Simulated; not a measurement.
A run. Input:

Input:
```yaml
crystal:
  lattice:
    - [3.721682062, 0.0, 0.0]
    - [0.0, 3.399180432, 0.0]
    - [0.0, 0.0, 7.9435969074]
  atoms:
    - { symbol: Pt, position: [0.25, 0.0, 0.8651772347] }
    - { symbol: Pt, position: [0.75, 0.0, 0.1348227653] }
    - { symbol: Te, position: [0.25, 0.5, 0.2640257559] }
    - { symbol: Te, position: [0.75, 0.5, 0.7359742441] }
kpoints:
  mp_grid: { grid: [11, 12, 5] }
basis: { xc_grid: 2 }
hamiltonian:
  xc: pbe
  pseudopotentials: { paw: { folder: ./paw }, kind: paw }
scf:
  occupations: { method: gaussian, width: 0.05 }
relax:
  f_tol: 0.01
  max_steps: 60
  cell: { stress_tol: 0.008 }
output: { eigenvalues: true }
```

Output (shortened):

```
Pseudopotential: Pt, paw, valence charge 18
Pseudopotential: Te, paw, valence charge 16
Functional definition: PBE
Crystal: 4 atoms, lattice volume = 100.492 Å³
Basis set: ecut = 420 eV, 1973 PW (Γ), exchange–correlation on 50×48×108 points (8 copies of the dense FFT grid, shifted against one another)
Bands: 41, of which v1, the nominal top of the filled ones, is band 34 counted from 1 (33 counted from 0)
Symmetry: 8 space group operations
Space group: Pmma (ITA 51), of the structure as read, at distance tolerance 4.6e-5 Å
k-points: 126 of 660
SCF 1 converged in 8 iterations: F = -39009.773708 eV  dr2 = 1.44e-8
relax step   1: F+E_penalty+E_count = -39009.77370828 eV  Δ(F+E_penalty+E_count) = +0.000e0 eV  max|allowed force component| = 1.654e-2 eV/Å  Δτ_max = 0.0000 Å  P = -0.020 GPa  Ω = 100.492 Å³  (8 SCF iters, dr2 threshold 1.00e-7 eV, accepted)
Crystal: 4 atoms, lattice volume = 100.340 Å³
Basis set: ecut = 420 eV, 1985 PW (Γ), exchange–correlation on 50×48×108 points (8 copies of the dense FFT grid, shifted against one another)
SCF 2 converged in 6 iterations: F = -39009.790557 eV  dr2 = 2.07e-8
relax step   2: F+E_penalty+E_count = -39009.79055658 eV  Δ(F+E_penalty+E_count) = -1.685e-2 eV  max|allowed force component| = 9.691e-2 eV/Å  Δτ_max = 0.0225 Å  P = -0.274 GPa  Ω = 100.340 Å³  energy of the carried Pulay correction = +4.368e-5 eV  (6 SCF …
Crystal: 4 atoms, lattice volume = 101.055 Å³
Basis set: ecut = 420 eV, 1977 PW (Γ), exchange–correlation on 50×48×108 points (8 copies of the dense FFT grid, shifted against one another)
SCF 3 converged in 6 iterations: F = -39009.768702 eV  dr2 = 1.14e-7
relax step   3: F+E_penalty+E_count = -39009.76870213 eV  Δ(F+E_penalty+E_count) = +2.185e-2 eV  max|allowed force component| = 3.224e-1 eV/Å  Δτ_max = 0.0794 Å  P = +1.395 GPa  Ω = 101.055 Å³  energy of the carried Pulay correction = -1.612e-4 eV  (6 SCF …
Crystal: 4 atoms, lattice volume = 100.674 Å³
SCF 4 converged in 10 iterations: F = -39009.798387 eV  dr2 = 2.90e-13
relax step   4: F+E_penalty+E_count = -39009.79838703 eV  Δ(F+E_penalty+E_count) = -7.830e-3 eV  max|allowed force component| = 3.346e-2 eV/Å  Δτ_max = 0.0127 Å  P = -0.231 GPa  Ω = 100.674 Å³  energy of the carried Pulay correction = -5.216e-5 eV  (10 SCF iters, accepted)
Crystal: 4 atoms, lattice volume = 100.329 Å³
Basis set: ecut = 420 eV, 1969 PW (Γ), exchange–correlation on 50×48×108 points (8 copies of the dense FFT grid, shifted against one another)
SCF 5 converged in 5 iterations: F = -39009.798804 eV  dr2 = 1.38e-8
relax step   5: F+E_penalty+E_count = -39009.79880404 eV  Δ(F+E_penalty+E_count) = -4.170e-4 eV  max|allowed force component| = 1.208e-2 eV/Å  Δτ_max = 0.0060 Å  P = +0.115 GPa  Ω = 100.329 Å³  energy of the carried Pulay correction = +4.676e-5 eV  (5 SCF …
Crystal: 4 atoms, lattice volume = 100.374 Å³
SCF 6 converged in 5 iterations: F = -39009.798850 eV  dr2 = 1.02e-9
relax step   6: F+E_penalty+E_count = -39009.79884978 eV  Δ(F+E_penalty+E_count) = -4.575e-5 eV  max|allowed force component| = 1.267e-3 eV/Å  Δτ_max = 0.0021 Å  P = +0.000 GPa  Ω = 100.374 Å³  energy of the carried Pulay correction = +3.390e-5 eV  (5 SCF …
Crystal: 4 atoms, lattice volume = 100.323 Å³
SCF 7 converged in 6 iterations: F = -39009.798869 eV  dr2 = 6.96e-11
relax step   7: F+E_penalty+E_count = -39009.79886863 eV  Δ(F+E_penalty+E_count) = -1.885e-5 eV  max|allowed force component| = 1.040e-3 eV/Å  Δτ_max = 0.0009 Å  P = -0.002 GPa  Ω = 100.323 Å³  energy of the carried Pulay correction = +4.861e-5 eV  (6 SCF …
Crystal: 4 atoms, lattice volume = 100.323 Å³
SCF 8 converged in 8 iterations: F = -39009.798733 eV  dr2 = 8.61e-13
relax step   8: F+E_penalty+E_count = -39009.79873268 eV  Δ(F+E_penalty+E_count) = +1.360e-4 eV  max|allowed force component| = 1.238e-3 eV/Å  Δτ_max = 0.0000 Å  P = -0.005 GPa  Ω = 100.323 Å³  stress off target by 9.99e-3 GPa  SCF on the basis re-selected at …
Crystal: 4 atoms, lattice volume = 100.279 Å³
SCF 9 converged in 6 iterations: F = -39009.798746 eV  dr2 = 4.57e-11
relax step   9: F+E_penalty+E_count = -39009.79874569 eV  Δ(F+E_penalty+E_count) = -1.302e-5 eV  max|allowed force component| = 7.888e-5 eV/Å  Δτ_max = 0.0008 Å  P =  0.000 GPa  Ω = 100.279 Å³  energy of the carried Pulay correction = +1.140e-5 eV  (6 SCF …
Crystal: 4 atoms, lattice volume = 100.279 Å³
SCF 10 converged in 6 iterations: F = -39009.798735 eV  dr2 = 7.83e-14
relax step  10: F+E_penalty+E_count = -39009.79873470 eV  Δ(F+E_penalty+E_count) = +1.099e-5 eV  max|allowed force component| = 7.706e-5 eV/Å  Δτ_max = 0.0000 Å  P =  0.000 GPa  Ω = 100.279 Å³  stress off target by 1.63e-3 GPa  SCF on the basis re-selected at …
SCF converged after 6 iterations
Free energy (F): -39009.798735 eV
Harris-Foulkes:  -39009.798735 eV  (|F-HF|=7.28e-12)
Internal energy: -39009.797522 eV  (E = F + TS)
E sigma→0 (E₀):  -39009.798128 eV
Entropy (-TS):   -0.001213 eV (-0.303 meV/atom)
Fermi energy:    12.886862 eV
--- Per-component energies (eV) ---
  E_band       = -1039.080712
  E_kinetic    = 1540.826263
  E_local      = -8838.016264  (includes V_loc(G=0)·N_el)
  E_nonlocal   = 538.047418
  E_hartree    = 3945.207757
  E_xc         = -709.719152
  E_vxc        = -746.588641  (∫ρ·V_xc dr)
  E_paw        = -28308.504192  (= ΣΔE_a)
  E_vpaw       = -1423.767382  (= ΣTr[D̂ρ^β])
  E_aug_tail   = 0.002381  (compensation charges beyond the density's cutoff)
  E_ewald      = -7177.641733
  E_smearing   = -0.001213  (= −TS)
  E_closure    = 0.000000  (closes the sum)
  Σ components = -39009.798735   (vs F -39009.798735, Δ=0.00e0)
--- Forces (eV/Å), atoms counted from 1 ---
  atom   1  Pt     0.00000000     0.00000000     0.00001651
  atom   2  Pt     0.00000000     0.00000000    -0.00001651
  atom   3  Te     0.00000000     0.00000000    -0.00007706
  atom   4  Te     0.00000000     0.00000000     0.00007706
  max |Σ_I F_I| component: 0.00e0 eV/Å
--- Stress (GPa, compression-positive) ---
        0.001320       0.000000       0.000000
        0.000000       0.000299       0.000000
        0.000000       0.000000      -0.001626
  P = ⅓ Tr σ =  0.0000 GPa ( 0.000 kbar)
--- Band table (eV; the first three rows and the last of 126) ---
  k-point 0: bands = ["-85.4290", "-85.4202", "-39.7736", "-39.6993", "-39.6576", "-39.6390", "-39.4872", "-39.3715", "-24.7101", "-24.7100", "-24.6955", "-24.6954", "-24.6321", "-24.6317", "-24.6189", "-24.6178", "-24.6072", "-24.6061", "-0.4490", "0.0843", …
  k-point 1: bands = ["-85.4290", "-85.4202", "-39.7736", "-39.6993", "-39.6576", "-39.6390", "-39.4872", "-39.3715", "-24.7101", "-24.7100", "-24.6955", "-24.6954", "-24.6321", "-24.6317", "-24.6189", "-24.6179", "-24.6071", "-24.6062", "-0.4091", "0.0326", …
  k-point 2: bands = ["-85.4290", "-85.4202", "-39.7736", "-39.6993", "-39.6576", "-39.6390", "-39.4872", "-39.3715", "-24.7101", "-24.7100", "-24.6954", "-24.6954", "-24.6321", "-24.6317", "-24.6188", "-24.6180", "-24.6070", "-24.6063", "-0.3121", "-0.0831", …
  k-point 125: bands = ["-85.4249", "-85.4236", "-39.7602", "-39.7504", "-39.6626", "-39.6599", "-39.4261", "-39.4104", "-24.7022", "-24.7022", "-24.6836", "-24.6836", "-24.6360", "-24.6360", "-24.6213", "-24.6212", "-24.5979", "-24.5979", "1.6514", "1.6760", …
--- Relaxed structure (8 steps of the walk, 7 accepted, 2 SCFs on fresh bases) ---
  F+E_penalty+E_count = -39009.79873470 eV   max|allowed force component| = 7.706e-5 eV/Å   (the final SCF, on the basis selected at the relaxed cell)
  cell:  # Å, volume = 100.2794 Å³
    - [3.6104857936064247, 0.0, 8.519851223119796e-18]
    - [0.0, 3.5366454953284006, 0.0]
    - [1.8184859077164906e-17, 0.0, 7.853346081107761]
  atoms:
    - { symbol: Pt, position: [0.25, 0.0, 0.8625883857597699] }
    - { symbol: Pt, position: [0.75, 0.0, 0.1374116142402302] }
    - { symbol: Te, position: [0.25, 0.5, 0.2656019750381126] }
    - { symbol: Te, position: [0.75, 0.5, 0.7343980249618876] }
```

Cost: about 4 core-minutes (a rough figure) on shared cores.

The start of the workflow was typed in or built on a structure type; neither database checked (COD, Materials Project) lists it. COD files the formula under space group No. 166, 194. Its standing as an ambient phase is unchecked. Symmetry was held in the PBE relaxation; whether a distortion lowers the energy is not shown. No spin polarisation was allowed. Scalar-relativistic: spin–orbit coupling is off unless named, which matters more the heavier the elements.

Potentials: the earlier of the program's two PAW sets.

The program is a plane-wave DFT code.
